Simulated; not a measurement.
Question: Monolayer Sc₂F₂N (M2XT2 MXene (hcp sites)-type, P-3m1 in the vacuum cell, 5 atoms) is relaxed with PBE (plane waves, PAW). What in-plane lattice and thickness result?

Answer: a = 3.133 Å; 5.13 Å between the outermost nuclei.

Electronic character: metallic. Work function: 5.03 eV.

The layer was typed in or built on a layer type; whether it exists free-standing was not checked. The cell was relaxed with PBE under the symmetry of its start; its stability against distortions is not shown here. The run is spin-polarised and keeps a small moment of 0.19 μB per cell, mostly on Sc; that this is the lowest magnetic state was not shown.

Potentials: the later of the program's two PAW sets.
